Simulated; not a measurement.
**Two states of Li2EuGeSe4**

```
CELL_PARAMETERS angstrom
-3.37452 3.37452 3.96814
3.37452 -3.37452 3.96814
3.37452 3.37452 -3.96814
ATOMIC_POSITIONS crystal
Eu 0.00000 0.00000 0.00000
Ge 0.50000 0.50000 0.00000
Se 0.46722 0.46722 0.60724
Se 0.53278 0.14002 0.00000
Se 0.85998 0.85998 0.39276
Se 0.14002 0.53278 0.00000
Li 0.75000 0.25000 0.50000
Li 0.25000 0.75000 0.50000
```

Method: r2SCAN; PAW, plane waves to 500 eV, 5×5×5 Γ-centred mesh, fermi-dirac occupations (width 0.1 eV), atoms fixed.

State A: Eu1 up (collinear spin). State B: Eu1 down (collinear spin).

Compare the two self-consistent states.

State A is lower by 504.0 meV an atom at zero smearing; in free energy at this smearing B lies +500.6 meV an atom from A.

```csv
state,free energy (meV/atom),largest moment in a small sphere (μB),net moment (μB/cell),gap on mesh (eV),pressure (GPa),largest force (eV/Å)
A,0.0,6.88,6.98,0.62,4.0,0.98
B,500.6,3.20,3.20,metal,3.8,1.21
```

Origin: a known structure type with other elements, at an estimated volume, so it need not be a known compound. Caveats: the mesh misses a band edge that the path finds; f shells without a U or exact exchange are poorly placed.

Run times: of two timed runs behind this (inputs of 8 atoms), the shorter needed 2.6 min of wall time and the longer 3 min, on one thread (processor not recorded). The program was a development build.
